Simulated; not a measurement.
TlBr (space group Cmcm)

```xyz
4
Lattice="2.1702 -6.0776 0.0000 2.1702 6.0776 0.0000 0.0000 0.0000 4.8668" Properties=species:S:1:pos:R:3 pbc="T T T"
Tl     2.1702     1.3305     3.6501
Tl     2.1702    -1.3305     1.2167
Br     2.1702    -4.4219     1.2167
Br     2.1702     4.4219     3.6501
```

This relaxed cell (volume V₀) is scaled evenly in all directions, its shape held. The atoms relax within the cell's symmetry.

All values below come from PBEsol (plane waves to 420 eV, PAW, scalar-relativistic). k mesh 8×8×7 (Γ-centred), Fermi-Dirac smearing 0.05 eV. Stress and pressure are positive under compression. Spin-orbit coupling is left out, though Tl is heavy. This structure of TlBr comes from the Materials Project and wasn't matched to a measured cell, so whether it has been observed is unchecked; the measured ambient cells at hand have space group No. 221. TlBr was relaxed with its symmetry unable to fall.

At one point of the scan the stress tensor (GPa) is:

```
  -0.86     0.00     0.00
   0.00    -0.71     0.00
   0.00     0.00    -0.95
```

Q: Which point is it?
A. V/V₀ = 1.048
B. V/V₀ = 1.024
C. V/V₀ = 1.012
D. V/V₀ = 1.060

A: A, V/V₀ = 1.048

(A scan under strain: stresses follow from slopes of the energy per volume, elastic moduli from its curvatures.)
